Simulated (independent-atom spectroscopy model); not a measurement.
Simulated microprobe data: single-scattering Monte Carlo (8000 tracks, Dirac elastic cross sections, Joy-Luo stopping), k-ratios against notional pure-element standards, absorption on the way out, no fluorescence or Coster-Kronig feeding. H to Be give no line.

Question: At 25 keV and take-off angle 40° a compound of density 8.332 g/cm³ gives the k-ratios Sm Lα 0.260, In Lα 0.649. It holds only these elements. What is its simplest formula?

Answer: The composition follows by iterating the matrix correction: SmIn₃, with mass fractions Sm 30.4 %, In 69.6 %. The matrix corrections, mass fraction over k-ratio, are Sm 1.17, In 1.07; the escaping fractions of the generated X-rays are Sm 0.77, In 0.71.

Run: 1.2 s of CPU time on 1 thread of Intel(R) Xeon(R) Processor @ 2.60GHz (shared host), peak memory 0.87 GiB. The time includes the standards where they had not yet been cached.
